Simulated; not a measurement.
# LaInHO2: computed property card

LaInHO2:
```xyz
5
Lattice="4.3510 0.0000 0.0000 0.0000 4.3510 0.0000 0.0000 0.0000 3.6591" Properties=species:S:1:pos:R:3 pbc="T T T"
La     2.1755     2.1755     1.8295
In     0.0000     0.0000     0.0000
O      2.1755     0.0000     0.0000
O      0.0000     2.1755     0.0000
H      0.0000     0.0000     1.8295
```

Space group P4/mmm (No. 123); conventional cell a = b = 4.351 Å, c = 3.659 Å, α = β = γ = 90.00°.

Method: r²SCAN in a plane-wave PAW code. The cell and atoms are relaxed at this level. Other levels are named where they apply.

**Cell and energy**

- Volume per atom = 13.85 Å³
- Density = 6.87 g/cm³
- Formation energy from the elements (no fitted shifts) = -1.57 eV/atom

**Electronic structure**

Electronic character: metallic (no gap)
Density of states at the Fermi level: 0.39 states/eV per atom (mean over ±0.08 eV)
Gap with spin–orbit coupling: none (metallic)

**Mechanics**

- Bulk modulus (Birch–Murnaghan fit): 107 GPa
- Pressure derivative B′: 4.1

**Charges**

- Bader charges: La +1.81, In +1.51, O -1.40, H -0.53 e

The start of the workflow was typed in or built on a structure type; neither database checked (COD, Materials Project) lists it. Whether it is the stable phase at ambient conditions was not checked. Symmetry was held in the r²SCAN relaxation; its stability against distortions is not shown here. With an odd number of electrons in the cell and no spin polarisation, the count alone makes it a metal. The references are the lowest solids computed at this level, not always the standard phases (solids in place of the gases). Spin–orbit coupling is left out wherever it is not named.

Potentials: the earlier of the program's two PAW sets. The files were generated under PBE; for other functionals the program regenerates the frozen cores, and for LDA and PBEsol the local potential too.
